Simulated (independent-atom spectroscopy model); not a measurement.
**Microprobe k-ratios of CaNiN**

Material: CaNiN, density 4.167 g/cm³ (from a cell in the Crystallography Open Database). k-ratios are calculated against notional pure-element standards by Monte Carlo with 8000 tracks; absorption is included, secondary fluorescence is not, and H to Be give no line. Absorption of lines under 1 keV comes from tables that are poor there, so their k-ratios are uncertain by tens of per cent; lines near an edge of the matrix are ill-defined too.

Beam 15 keV at normal incidence, take-off angle 40°.

```
 line  mass share (%)  k-ratio  k / mass fraction  escaping fraction  mean depth (nm)
Ca Kα            35.5    0.350               0.98               0.94              360
Ni Kα            52.0    0.482               0.93               0.98              260
 N Kα            12.4   0.0237               0.19               0.10              440
```

Run: 0.79 s of CPU time on 1 thread of Intel(R) Xeon(R) Processor @ 2.60GHz (shared host), peak memory 0.87 GiB. The time includes the standards where they had not yet been cached.
